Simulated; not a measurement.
Mo$_{2}$Cl$_{2}$N:
```
CELL_PARAMETERS angstrom
      3.14783     0.00000     0.00000
     -1.57391     2.72610     0.00000
      0.00000     0.00000    38.00000
ATOMIC_POSITIONS crystal
  Cl 0.00000 0.00000 0.42146
  Mo 0.66667 0.33333 0.47069
  N  0.00000 0.00000 0.50000
  Mo 0.33333 0.66667 0.52931
  Cl 0.00000 0.00000 0.57854
```
Free-standing layer in the xy plane with vacuum along z and no interaction between images.

Relaxed with PBE.

All from DFT-PBE with PAW potentials, unless another level is named. Give the highest zone-centre frequency.

455 cm⁻¹.

And the dynamical stability at Γ?

no clearly imaginary mode.

Space group P-3m1 (M2XT2 MXene (hcp sites)-type). The layer was typed in or built on a layer type; whether it exists free-standing was not checked. The PBE relaxation kept the symmetry of its start. The workflow began spin-polarised and lost its moments. As this level gives no gap, phonon frequencies hold no LO–TO term and depend on the k-mesh and smearing (Fermi–Dirac, 0.1 eV here).

Potentials: the later of the program's two PAW sets.
